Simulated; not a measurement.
A run. Input:

Input:
```yaml
crystal:
  lattice:
    - [1.8647587339, -5.4327446779, 0.0]
    - [1.8647587339, 5.4327446779, 0.0]
    - [0.0, 0.0, 4.2936383321]
  atoms:
    - { symbol: As, position: [0.1119015069, 0.8880984931, 0.0559930747] }
    - { symbol: As, position: [0.8880984931, 0.1119015069, 0.9440069253] }
    - { symbol: As, position: [0.3880984931, 0.6119015069, 0.5559930747] }
    - { symbol: As, position: [0.6119015069, 0.3880984931, 0.4440069253] }
kpoints:
  mp_grid: { grid: [12, 12, 10] }
basis: { xc_grid: 2 }
hamiltonian:
  xc: pbesol
  pseudopotentials: { kind: paw }
scf:
  occupations: { method: gaussian, width: 0.05 }
relax:
  f_tol: 0.01
  max_steps: 60
  cell: { stress_tol: 0.008 }
output: { eigenvalues: true }
```

Output (shortened):

```
Pseudopotential: As, paw, valence charge 15
Functional definition: PBEsol
Crystal: 4 atoms, lattice volume = 86.996 Å³
Basis set: ecut = 420 eV, 1687 PW (Γ), exchange–correlation on 80×80×60 points (8 copies of the dense FFT grid, shifted against one another)
Bands: 36, of which v1, the nominal top of the filled ones, is band 30 counted from 1 (29 counted from 0)
Symmetry: 8 space group operations
Space group: Cmce (ITA 64), of the structure as read, at distance tolerance 4.4e-5 Å
k-points: 258 of 1440
SCF iter   1: F=—  HF=-19251.924235 eV  |F-HF|=—  |Δ(HF+E_count)|=         —  Δρ=2.24e-3  dr2=5.18e-3  ethr=1.77e-3  ⟨swp⟩=6.2  Hψ=36032  notcnv=0  defer=4
preconditioner: auto → Kerker (q_TF=auto, 2.564 Å⁻¹)
SCF iter   2: F=—  HF=-19251.922266 eV  |F-HF|=—  |Δ(HF+E_count)|=   1.97e-3  Δρ=1.43e-3  dr2=2.51e-3  ethr=8.63e-6  ⟨swp⟩=2.0  Hψ=18890  notcnv=0  defer=7
SCF iter   3: F=—  HF=-19251.921962 eV  |F-HF|=—  |Δ(HF+E_count)|=   3.04e-4  Δρ=3.56e-4  dr2=2.73e-4  ethr=4.19e-6  ⟨swp⟩=2.0  Hψ=10606  notcnv=0  defer=7
SCF iter   4: F=—  HF=-19251.921932 eV  |F-HF|=—  |Δ(HF+E_count)|=   2.98e-5  Δρ=1.24e-4  dr2=2.73e-5  ethr=4.56e-7  ⟨swp⟩=2.9  Hψ=16219  notcnv=0  defer=7
SCF iter   5: F=—  HF=-19251.921926 eV  |F-HF|=—  |Δ(HF+E_count)|=   6.06e-6  Δρ=6.37e-5  dr2=4.44e-6  ethr=4.55e-8  ⟨swp⟩=2.0  Hψ=16640  notcnv=0  defer=7
SCF iter   6: F=—  HF=-19251.921920 eV  |F-HF|=—  |Δ(HF+E_count)|=   6.24e-6  Δρ=2.06e-5  dr2=9.58e-7  ethr=7.40e-9  ⟨swp⟩=2.0  Hψ=16640  notcnv=0  defer=7
SCF iter   7: F=-19251.921919 eV  HF=-19251.921919 eV  |F-HF|=4.43e-8  |Δ(HF+E_count)|=   7.43e-8  Δρ=6.58e-6  dr2=9.74e-8  ethr=1.67e-10  ⟨swp⟩=6.2  Hψ=39700  notcnv=0
SCF 1 converged in 7 iterations: F = -19251.921919 eV  dr2 = 9.74e-8
relax step   1: F+E_penalty+E_count = -19251.92191941 eV  Δ(F+E_penalty+E_count) = +0.000e0 eV  max|allowed force component| = 4.447e-3 eV/Å  Δτ_max = 0.0000 Å  P = +0.017 GPa  Ω = 86.996 Å³  (7 SCF iters, dr2 threshold 1.00e-7 eV, accepted)
Crystal: 4 atoms, lattice volume = 86.994 Å³
Basis set: ecut = 420 eV, 1691 PW (Γ), exchange–correlation on 80×80×60 points (8 copies of the dense FFT grid, shifted against one another)
iter 1 solved again at ethr=4.76e-9 eV; its pass at ethr=3.10e-3 eV (dr2=2.86e-6 eV) is discarded
SCF iter   1: F=—  HF=-19251.921942 eV  |F-HF|=—  |Δ(HF+E_count)|=         —  Δρ=6.14e-5  dr2=3.21e-6  ethr=4.76e-9  ⟨swp⟩=2.8  Hψ=41498  notcnv=0
preconditioner: auto → Kerker (q_TF=auto, 2.564 Å⁻¹)
SCF iter   2: F=—  HF=-19251.921936 eV  |F-HF|=—  |Δ(HF+E_count)|=   5.70e-6  Δρ=3.87e-5  dr2=1.48e-6  ethr=4.76e-9  ⟨swp⟩=1.0  Hψ=9288  notcnv=0
SCF iter   3: F=—  HF=-19251.921936 eV  |F-HF|=—  |Δ(HF+E_count)|=   3.02e-7  Δρ=5.88e-6  dr2=4.29e-8  ethr=2.46e-9  ⟨swp⟩=2.0  Hψ=11542  notcnv=0
SCF iter   4: F=—  HF=-19251.921936 eV  |F-HF|=—  |Δ(HF+E_count)|=   1.04e-8  Δρ=3.61e-6  dr2=1.67e-8  ethr=8.37e-12  ⟨swp⟩=4.0  Hψ=33697  notcnv=0
SCF iter   5: F=-19251.921936 eV  HF=-19251.921936 eV  |F-HF|=1.12e-9  |Δ(HF+E_count)|=   1.36e-9  Δρ=1.08e-6  dr2=2.38e-9  ethr=8.37e-12  ⟨swp⟩=2.0  Hψ=34840  notcnv=0
SCF 2 converged in 5 iterations: F = -19251.921936 eV  dr2 = 2.38e-9
relax step   2: F+E_penalty+E_count = -19251.92193577 eV  Δ(F+E_penalty+E_count) = -1.637e-5 eV  max|allowed force component| = 6.647e-3 eV/Å  Δτ_max = 0.0004 Å  P = +0.005 GPa  Ω = 86.994 Å³  energy of the carried Pulay correction = +6.166e-8 eV  (5 SCF …
Crystal: 4 atoms, lattice volume = 87.052 Å³
iter 1 solved again at ethr=1.54e-9 eV; its pass at ethr=3.10e-3 eV (dr2=9.23e-7 eV) is discarded
SCF iter   1: F=—  HF=-19251.921940 eV  |F-HF|=—  |Δ(HF+E_count)|=         —  Δρ=4.64e-5  dr2=9.10e-7  ethr=1.54e-9  ⟨swp⟩=2.5  Hψ=41121  notcnv=0
preconditioner: auto → Kerker (q_TF=auto, 2.564 Å⁻¹)
SCF iter   2: F=—  HF=-19251.921935 eV  |F-HF|=—  |Δ(HF+E_count)|=   5.26e-6  Δρ=2.64e-5  dr2=3.30e-7  ethr=1.52e-9  ⟨swp⟩=1.0  Hψ=9288  notcnv=0
SCF iter   3: F=—  HF=-19251.921935 eV  |F-HF|=—  |Δ(HF+E_count)|=   6.80e-8  Δρ=3.09e-6  dr2=9.74e-9  ethr=5.49e-10  ⟨swp⟩=2.4  Hψ=13884  notcnv=0
SCF iter   4: F=—  HF=-19251.921935 eV  |F-HF|=—  |Δ(HF+E_count)|=  6.08e-10  Δρ=1.03e-6  dr2=1.88e-9  ethr=1.62e-11  ⟨swp⟩=2.0  Hψ=17026  notcnv=0
SCF iter   5: F=-19251.921935 eV  HF=-19251.921935 eV  |F-HF|=2.11e-10  |Δ(HF+E_count)|=  7.97e-10  Δρ=3.74e-7  dr2=3.87e-10  ethr=1.32e-12  ⟨swp⟩=4.0  Hψ=33534  notcnv=0
SCF 3 converged in 5 iterations: F = -19251.921935 eV  dr2 = 3.87e-10
relax step   3: F+E_penalty+E_count = -19251.92193501 eV  Δ(F+E_penalty+E_count) = +7.634e-7 eV  max|allowed force component| = 2.715e-3 eV/Å  Δτ_max = 0.0006 Å  P = -0.011 GPa  Ω = 87.052 Å³  energy of the carried Pulay correction = -8.928e-6 eV  (5 SCF …
Crystal: 4 atoms, lattice volume = 87.045 Å³
iter 1 solved again at ethr=2.37e-9 eV; its pass at ethr=3.10e-3 eV (dr2=1.42e-6 eV) is discarded
SCF iter   1: F=—  HF=-19251.921942 eV  |F-HF|=—  |Δ(HF+E_count)|=         —  Δρ=4.66e-5  dr2=1.40e-6  ethr=2.37e-9  ⟨swp⟩=2.7  Hψ=41190  notcnv=0
preconditioner: auto → Kerker (q_TF=auto, 2.564 Å⁻¹)
SCF iter   2: F=—  HF=-19251.921937 eV  |F-HF|=—  |Δ(HF+E_count)|=   5.10e-6  Δρ=2.83e-5  dr2=6.07e-7  ethr=2.33e-9  ⟨swp⟩=1.0  Hψ=9288  notcnv=0
SCF iter   3: F=—  HF=-19251.921937 eV  |F-HF|=—  |Δ(HF+E_count)|=   9.70e-8  Δρ=5.66e-6  dr2=4.40e-8  ethr=1.01e-9  ⟨swp⟩=3.0  Hψ=17195  notcnv=0
SCF iter   4: F=—  HF=-19251.921937 eV  |F-HF|=—  |Δ(HF+E_count)|=   2.46e-8  Δρ=3.65e-6  dr2=1.12e-8  ethr=7.33e-11  ⟨swp⟩=2.0  Hψ=17030  notcnv=0
SCF iter   5: F=-19251.921937 eV  HF=-19251.921937 eV  |F-HF|=3.02e-10  |Δ(HF+E_count)|=  7.28e-10  Δρ=6.73e-7  dr2=6.48e-10  ethr=1.13e-12  ⟨swp⟩=3.0  Hψ=37426  notcnv=0
SCF 4 converged in 5 iterations: F = -19251.921937 eV  dr2 = 6.48e-10
relax step   4: F+E_penalty+E_count = -19251.92193676 eV  Δ(F+E_penalty+E_count) = -1.748e-6 eV  max|allowed force component| = 2.599e-3 eV/Å  Δτ_max = 0.0005 Å  P = +0.021 GPa  Ω = 87.045 Å³  energy of the carried Pulay correction = -7.847e-6 eV  (5 SCF …
Crystal: 4 atoms, lattice volume = 87.054 Å³
iter 1 solved again at ethr=4.76e-10 eV; its pass at ethr=3.10e-3 eV (dr2=2.85e-7 eV) is discarded
SCF iter   1: F=—  HF=-19251.921942 eV  |F-HF|=—  |Δ(HF+E_count)|=         —  Δρ=2.16e-5  dr2=2.70e-7  ethr=4.76e-10  ⟨swp⟩=2.3  Hψ=40997  notcnv=0
preconditioner: auto → Kerker (q_TF=auto, 2.564 Å⁻¹)
SCF iter   2: F=—  HF=-19251.921937 eV  |F-HF|=—  |Δ(HF+E_count)|=   5.03e-6  Δρ=1.29e-5  dr2=1.11e-7  ethr=4.49e-10  ⟨swp⟩=1.0  Hψ=9288  notcnv=0
SCF iter   3: F=—  HF=-19251.921937 eV  |F-HF|=—  |Δ(HF+E_count)|=   1.59e-8  Δρ=2.90e-6  dr2=1.11e-8  ethr=1.85e-10  ⟨swp⟩=2.7  Hψ=17117  notcnv=0
SCF iter   4: F=—  HF=-19251.921937 eV  |F-HF|=—  |Δ(HF+E_count)|=   6.72e-9  Δρ=1.63e-6  dr2=1.77e-9  ethr=1.85e-11  ⟨swp⟩=2.0  Hψ=17031  notcnv=0
SCF iter   5: F=-19251.921937 eV  HF=-19251.921937 eV  |F-HF|=0.00e0  |Δ(HF+E_count)|=  2.44e-10  Δρ=2.22e-7  dr2=3.25e-11  ethr=2.48e-12  ⟨swp⟩=4.0  Hψ=28306  notcnv=0
SCF 5 converged in 5 iterations: F = -19251.921937 eV  dr2 = 3.25e-11
relax step   5: F+E_penalty+E_count = -19251.92193741 eV  Δ(F+E_penalty+E_count) = -6.519e-7 eV  max|allowed force component| = 5.158e-4 eV/Å  Δτ_max = 0.0003 Å  P =  0.000 GPa  Ω = 87.054 Å³  energy of the carried Pulay correction = -9.179e-6 eV  (5 SCF …
Crystal: 4 atoms, lattice volume = 87.054 Å³
iter 1 solved again at ethr=4.43e-8 eV; its pass at ethr=3.10e-3 eV (dr2=2.66e-5 eV) is discarded
SCF iter   1: F=—  HF=-19251.921952 eV  |F-HF|=—  |Δ(HF+E_count)|=         —  Δρ=1.35e-6  dr2=3.30e-10  ethr=4.43e-8  ⟨swp⟩=2.4  Hψ=55634  notcnv=0
preconditioner: auto → Kerker (q_TF=auto, 2.564 Å⁻¹)
SCF iter   2: F=—  HF=-19251.921947 eV  |F-HF|=—  |Δ(HF+E_count)|=   4.88e-6  Δρ=8.05e-7  dr2=1.16e-10  ethr=1.00e-12  ⟨swp⟩=3.1  Hψ=23810  notcnv=0
SCF iter   3: F=—  HF=-19251.921947 eV  |F-HF|=—  |Δ(HF+E_count)|=  4.40e-10  Δρ=3.40e-7  dr2=3.56e-11  ethr=1.00e-12  ⟨swp⟩=2.5  Hψ=14829  notcnv=0
SCF iter   4: F=—  HF=-19251.921947 eV  |F-HF|=—  |Δ(HF+E_count)|=  4.73e-11  Δρ=8.89e-8  dr2=3.35e-12  ethr=1.00e-12  ⟨swp⟩=1.0  Hψ=9288  notcnv=0
SCF iter   5: F=-19251.921947 eV  HF=-19251.921947 eV  |F-HF|=3.64e-12  |Δ(HF+E_count)|=  3.64e-12  Δρ=2.63e-8  dr2=4.16e-13  ethr=1.00e-12  ⟨swp⟩=4.6  Hψ=35162  notcnv=0
SCF 6 converged in 5 iterations: F = -19251.921947 eV  dr2 = 4.16e-13
relax step   6: F+E_penalty+E_count = -19251.92194709 eV  Δ(F+E_penalty+E_count) = -9.680e-6 eV  max|allowed force component| = 5.161e-4 eV/Å  Δτ_max = 0.0000 Å  P =  0.000 GPa  Ω = 87.054 Å³  stress off target by 1.47e-3 GPa  SCF on the basis re-selected at …
basis re-selected at this cell: Δ(F+E_penalty+E_count) = -9.680e-6 eV, ΔP = +0.000 GPa vs the last step
the relaxation is at rest under the 8 symmetry operations that the run kept from its start: a minimum is not shown …
SCF converged after 5 iterations
Stability not checked: this state was not tested for a lower state beside it, because too few of the mixer's solves of this state at the end of the SCF gave a …
Free energy (F): -19251.921947 eV
Harris-Foulkes:  -19251.921947 eV  (|F-HF|=3.64e-12)
Internal energy: -19251.921590 eV  (E = F + TS)
E sigma→0 (E₀):  -19251.921769 eV
Entropy (-TS):   -0.000357 eV (-0.089 meV/atom)
Fermi energy:    10.156540 eV
--- Per-component energies (eV) ---
  E_band       = -951.950871
  E_kinetic    = 410.626011
  E_local      = -6821.771588  (includes V_loc(G=0)·N_el)
  E_nonlocal   = -2673.436759
  E_hartree    = 3760.912764
  E_xc         = -314.746651
  E_vxc        = -316.754131  (∫ρ·V_xc dr)
  E_paw        = -7169.939056  (= ΣΔE_a)
  E_vpaw       = 927.560055  (= ΣTr[D̂ρ^β])
  E_aug_tail   = 0.000027  (compensation charges beyond the density's cutoff)
  E_ewald      = -6447.432053
  E_core_change = 3.865715  (= ΣΔE_core)
  E_smearing   = -0.000357  (= −TS)
  E_closure    = 0.000000  (closes the sum)
  Σ components = -19251.921947   (vs F -19251.921947, Δ=0.00e0)
  [band-id]    e_kinetic+e_local+e_nonlocal+2·e_hartree+e_vxc+e_vpaw+e_augmentation_tail = -951.950858   (vs E_band -951.950871, Δ=1.38e-5)
--- Forces (eV/Å), atoms counted from 1 ---
  atom   1  As     0.00000000     0.00051610    -0.00032525
  atom   2  As     0.00000000    -0.00051610     0.00032525
  atom   3  As     0.00000000    -0.00051610    -0.00032525
  atom   4  As     0.00000000     0.00051610     0.00032525
  max |Σ_I F_I| component: 0.00e0 eV/Å
--- Stress (GPa, compression-positive) ---
       -0.000862       0.000000       0.000000
        0.000000      -0.001474       0.000000
        0.000000       0.000000       0.001147
  P = ⅓ Tr σ = -0.0004 GPa (-0.004 kbar)
--- Band table (eV; the first three rows and the last of 258) ---
  k-point 0: bands = ["-25.8772", "-25.8754", "-25.8565", "-25.8303", "-25.8252", "-25.7964", "-25.7958", "-25.7941", "-25.7774", "-25.7684", "-25.7594", "-25.7592", "-25.7460", "-25.7456", "-25.7382", "-25.7316", "-25.7155", "-25.7057", "-25.7038", …
  k-point 1: bands = ["-25.8764", "-25.8746", "-25.8556", "-25.8303", "-25.8250", "-25.7991", "-25.7960", "-25.7923", "-25.7792", "-25.7667", "-25.7607", "-25.7574", "-25.7465", "-25.7452", "-25.7378", "-25.7312", "-25.7157", "-25.7064", "-25.7046", …
  k-point 2: bands = ["-25.8742", "-25.8724", "-25.8531", "-25.8306", "-25.8243", "-25.8050", "-25.7951", "-25.7897", "-25.7825", "-25.7638", "-25.7635", "-25.7535", "-25.7480", "-25.7447", "-25.7365", "-25.7299", "-25.7161", "-25.7082", "-25.7068", …
  k-point 257: bands = ["-25.8673", "-25.8673", "-25.8392", "-25.8392", "-25.8197", "-25.8197", "-25.7922", "-25.7922", "-25.7771", "-25.7771", "-25.7534", "-25.7534", "-25.7454", "-25.7454", "-25.7284", "-25.7284", "-25.7128", "-25.7128", "-25.7084", …
--- Relaxed structure (5 steps of the walk, 5 accepted, 1 SCFs on fresh bases) ---
  F+E_penalty+E_count = -19251.92194709 eV   max|allowed force component| = 5.161e-4 eV/Å   (the final SCF, on the basis selected at the relaxed cell)
  cell:  # Å, volume = 87.0535 Å³
    - [1.8630062119781972, -5.434075251113507, 0.0]
    - [1.8630062119781972, 5.434075251113507, 0.0]
    - [0.0, 0.0, 4.29948503632155]
  atoms:
    - { symbol: As, position: [0.11190461160103915, 0.8880953883989608, 0.05611811877344241] }
    - { symbol: As, position: [0.8880953883989608, 0.11190461160103915, 0.9438818812265576] }
    - { symbol: As, position: [0.38809538839896085, 0.6119046116010392, 0.5561181187734424] }
    - { symbol: As, position: [0.6119046116010392, 0.38809538839896085, 0.4438818812265576] }
```

Cost: roughly 3 core-minutes on shared cores.

The workflow started from a Materials Project entry (that database holds measured and hypothetical structures alike); the Crystallography Open Database files this formula in space group No. 64, but the cells were not matched. It is not the phase usual at ambient conditions (space group No. 166). The PBEsol relaxation kept the symmetry of its start; whether a distortion lowers the energy is not shown. A crystal of weakly bound layers computed without a dispersion correction: the cell and the soft elastic constants depend strongly on that. Scalar-relativistic: spin–orbit coupling is off unless named, which matters more the heavier the elements.

Potentials: the later of the program's two PAW sets.

The program is a plane-wave DFT code.
